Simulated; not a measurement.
The relaxed structure here is a generated cell of Cr2N: the first start was made by a random draw of sites in a space group, and the end was not matched to a known phase here, so it may be hypothetical.

A relaxed structure of Cr2N. Method: PBEsol (plane waves to 420 eV, PAW, scalar-relativistic).

```xyz
3
Lattice="2.9161 0.0000 0.0000 0.0000 3.5550 0.0000 0.0000 0.0000 3.8881" Properties=species:S:1:pos:R:3 pbc="T T T"
Cr     0.0000     1.7775     0.0000
Cr     1.4581     1.7775     1.9440
N      0.0000     0.0000     0.0000
```

**Question.** Find the space group and the Wyckoff positions (tolerance 0.01 Å).

**Answer.** Space group Pmmm (No. 47); a = 2.916 Å, b = 3.555 Å, c = 3.888 Å, α = 90.00°, β = 90.00°, γ = 90.00°

```
atom  site  symmetry       x       y       z
----  ----  --------  ------  ------  ------
Cr      1e       mmm  0.0000  0.5000  0.0000
Cr      1h       mmm  0.5000  0.5000  0.5000
N       1a       mmm  0.0000  0.0000  0.0000
```

**Question.** Give the shortest distances between elements (the closest pairs, up to four, under 3.6 Å).

**Answer.** Cr–N 1.78 Å; Cr–Cr 2.43 Å; N–N 2.92 Å.

| Property | Value |
|---|---|
| Volume per atom | 13.44 Å³ |
| Band gap | no gap (metallic) |
| Density of states at the Fermi level | about 0.69 states/eV/atom (0.05 eV Fermi–Dirac broadening, 16×13×12 k-mesh) |
| Magnetic moment | net 0.73 μB/atom, ferrimagnetic |

Spin state reached: ferrimagnetic (net 0.73 μB/atom), from parallel starting moments; other spin orders were not run from this start.

The run could not lower the symmetry of its start; a shaken copy of this end point relaxes with PBEsol to P4/mmm (No. 123), 1.31 eV/atom lower.
